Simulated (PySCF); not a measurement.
# Data sheet of C4F6 (SMILES FC1=C(F)C(F)(F)C1(F)F)

**Molecular properties.** Dipole moment: 1.34 D (HF/def2-SVP, PySCF) [1]. Dipole moment: 1.31 D (PBE/def2-SVP, PySCF) [2]. Dipole moment: 1.33 D (r2SCAN/def2-SVP, PySCF) [2]. Highest occupied level: -12.24 eV (HF/def2-SVP, PySCF) [1]. Highest occupied level: -7.35 eV (PBE/def2-SVP, PySCF) [2]. Highest occupied level: -7.82 eV (r2SCAN/def2-SVP, PySCF) [2]. Mean static polarisability: 35.8 bohr³ (HF/def2-SVP, PySCF) [1]. Mean static polarisability: 40.1 bohr³ (PBE/def2-SVP, PySCF) [2]. Mean static polarisability: 39.3 bohr³ (r2SCAN/def2-SVP, PySCF) [2]. Orbital gap: 15.37 eV (HF/def2-SVP, PySCF) [1]. Orbital gap: 5.60 eV (PBE/def2-SVP, PySCF) [2]. Orbital gap: 6.08 eV (r2SCAN/def2-SVP, PySCF) [2].

[1] gas phase, geometry PBE0-D3(BJ)/def2-SVP. [2] gas phase, geometry B3LYP-D3(BJ)/def2-SVP.

Levels differ between rows, so values are not all on one footing.
